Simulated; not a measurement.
# Data sheet: YCo₅ (DFT)

YCo5:
```yaml
crystal:
  lattice:
    - [4.83772, 0.00000, 0.00000]
    - [-2.41886, 4.18958, 0.00000]
    - [0.00000, 0.00000, 3.89544]
  atoms:
    - { symbol: Y, position: [0.00000, 0.00000, 0.00000] }
    - { symbol: Co, position: [0.33333, 0.66667, 0.00000] }
    - { symbol: Co, position: [0.66667, 0.33333, 0.00000] }
    - { symbol: Co, position: [0.50000, 0.00000, 0.50000] }
    - { symbol: Co, position: [0.50000, 0.50000, 0.50000] }
    - { symbol: Co, position: [0.00000, 0.50000, 0.50000] }
```
The run is spin-polarised; directions of the spins, atom by atom: ↓ ↑ ↑ ↑ ↑ ↑.

Space group P6/mmm (No. 191); conventional cell a = b = 4.838 Å, c = 3.895 Å, α = β = 90.00°, γ = 120.00°.

Method: PBEsol in a plane-wave PAW code. Geometry: relaxed at this level of theory. Other levels are named where they apply.

Cell and energy:

- Volume per atom: 13.16 Å³
- Density: 8.07 g/cm³
- Formation energy from the elements (no fitted shifts): -0.091 eV/atom

Electronic structure:

Electronic character: metallic (no gap)
Density of states at the Fermi level: 1.7 states/eV per atom (mean over ±0.08 eV)

Magnetism:

* **Magnetic order**: ferromagnetic (all Co moments parallel; a small opposite moment is induced on Y)
* **Net moment**: 1.15 μB per atom

Mechanics:

- Bulk modulus (Birch–Murnaghan fit) = 169 GPa
- Pressure derivative B′ = 4.3

The first step of the workflow began from a Materials Project structure, measured or hypothetical; the Crystallography Open Database files this formula in space group No. 191, but the cells were not matched. Whether it is the stable phase at ambient conditions was not checked. The cell was relaxed with PBEsol under the symmetry of its start; whether a distortion lowers the energy is not shown. Magnetic state: ferromagnetic, chosen from 4 collinear starts compared on coarse meshes (ties went to the first, and starts can fall back to one state), not a proven ground state. Axis ratios of metals converge slowly with the k-mesh, so a and c are less sure than the volume. The references are the lowest solids computed at this level, not always the standard phases. Spin–orbit coupling is left out wherever it is not named.

Potentials: the later of the program's two PAW sets.
